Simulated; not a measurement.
Values for one crystal, relaxed and computed with PBEsol (plane waves, PAW); other levels are named.

```yaml
volume_per_atom: 16.57 Å³
electronic_character: metallic (no gap)
Bulk modulus (Birch–Murnaghan fit): 138 GPa
Formation energy from the elements (no fitted shifts): -1.34 eV/atom
Density of states at the Fermi level: 0.07 states/eV per atom (mean over ±0.08 eV)
Pressure derivative B′: 4.9
Gap with spin–orbit coupling: none (metallic)
```

Q: Pick the material that matches.
A. TiS2, Fd-3m (Ti on 16c, S on 32e)
B. ZrC, rock salt
C. ZrSiS, P4/nmm (S on 2c, Si on 2a, Zr on 2c)
D. SiB2Mo5, I4/mcm (Si on 4a, B on 8h, Mo on 4c, Mo on 16l)

A: C, ZrSiS, P4/nmm (S on 2c, Si on 2a, Zr on 2c)

The workflow started from an entry of the Crystallography Open Database (COD). Whether it is the stable phase at ambient conditions was not checked. The cell was relaxed with PBEsol under the symmetry of its start; whether a distortion lowers the energy is not shown. No spin polarisation was allowed. The references are the lowest solids computed at this level, not always the standard phases. Spin–orbit coupling is left out wherever it is not named.

Potentials: the later of the program's two PAW sets.
